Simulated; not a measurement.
AlGaAs₂ in space group P-4m2 (No. 115; Pearson symbol tP8) at seven volumes, r²SCAN in a plane-wave PAW code, shape and atoms relaxed at each. The gaps are read on a 7×7×3 k-mesh, which can miss the true band edges. One row is withheld.

```
V (Å³/atom)  P (GPa)  gap on the k-mesh (eV)
-----------  -------  ----------------------
20.751          8.60                    1.59
21.435          5.26                    1.65
22.119          2.42                    1.69
22.803          0.00                    1.63
23.488         -2.06                    1.44
24.172             ?                       ?
24.856         -5.28                    1.02
```

Problem. Fit the shown pressures and predict the withheld one.

Solution. P = (3/2)B₀(x^(7/2) − x^(5/2))[1 + (3/4)(B′ − 4)(x − 1)] with x = (V₀/V)^(2/3). Least squares on the six rows gives V₀ = 22.804 Å³/atom, B₀ = 74.1 GPa, B′ = 4.40. At V = 24.172, x = 0.9619 and P = -3.80 GPa. The run itself gave -3.80 GPa.

Problem. Do the same for the gap.

Solution. A parabola in y = ln(V/V₀) gives E_g = 1.61 + (-3.5)y + (-39)y² eV; at y = 0.0583 that is 1.27 eV. The run gave 1.23 eV. The parabola is only a smooth stand-in: the gap rises with volume and then falls almost linearly, as expected when the lowest conduction-band valley changes. Across such a kink one smooth curve is a poor model, and a straight line between the two neighbouring rows suits the withheld point better.

The start of the workflow was typed in or built on a structure type; neither database checked (COD, Materials Project) lists it. Whether it is the stable phase at ambient conditions was not checked. Symmetry was held in the r²SCAN relaxation; whether a distortion lowers the energy is not shown. Scalar-relativistic: spin–orbit coupling is off unless named, which matters more the heavier the elements.

Potentials: the earlier of the program's two PAW sets. The files were generated under PBE; for other functionals the program regenerates the frozen cores, and for LDA and PBEsol the local potential too.
